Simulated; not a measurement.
A scan (energy against volume; even scaling of the relaxed cell, symmetry kept) gave these values. Method: PBE (plane waves to 420 eV, PAW, scalar-relativistic).

The bulk modulus at fixed cell shape B₀ (third-order Birch-Murnaghan fit) is 207 GPa and the pressure derivative B₀′ (fit) is 5.0. The equilibrium volume of the fit comes out as 10.54 Å³/atom.

Problem. Of these crystals, all scanned alike, which one is it?
(A) CoPdO₂ (delafossite type, space group R-3m)
(B) Sn (beta-Sn type, space group I4_1/amd)
(C) SiO₂ (rutile)

Solution. A, CoPdO₂ (delafossite type, space group R-3m). The others have, for the bulk modulus at fixed cell shape: Sn 47.5 GPa, SiO2 277 GPa

All were relaxed with their symmetry unable to fall. CoPdO2 is run without spin polarisation and with no Hubbard U. CoPdO2, usually written PdCoO2, is a known metallic delafossite. With the shape held, the modulus is that of even scaling; a crystal free to change shape is softer.

(Under strain, the slope of the energy per volume gives the stress and its curvature an elastic modulus.)
